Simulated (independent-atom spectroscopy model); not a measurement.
Simulated microprobe data: single-scattering Monte Carlo (8000 tracks, Dirac elastic cross sections, Joy-Luo stopping), k-ratios against notional pure-element standards, absorption on the way out, no fluorescence or Coster-Kronig feeding. H to Be give no line.

Q: At 20 keV and take-off angle 40° a compound of density 7.826 g/cm³ gives the k-ratios Eu Lα 0.324, Si Kα 0.0788, Pd Lα 0.434. It holds only these elements. What is its simplest formula?

A: The composition follows by iterating the matrix correction: EuSi₂Pd₂, with mass fractions Eu 36.1 %, Si 13.3 %, Pd 50.5 %. The matrix corrections, mass fraction over k-ratio, are Eu 1.11, Si 1.69, Pd 1.16; the escaping fractions of the generated X-rays are Eu 0.89, Si 0.41, Pd 0.70.

Run: 0.83 s of CPU time on 1 thread of Intel(R) Xeon(R) Processor @ 2.60GHz (shared host), peak memory 0.87 GiB. The time includes the standards where they had not yet been cached.
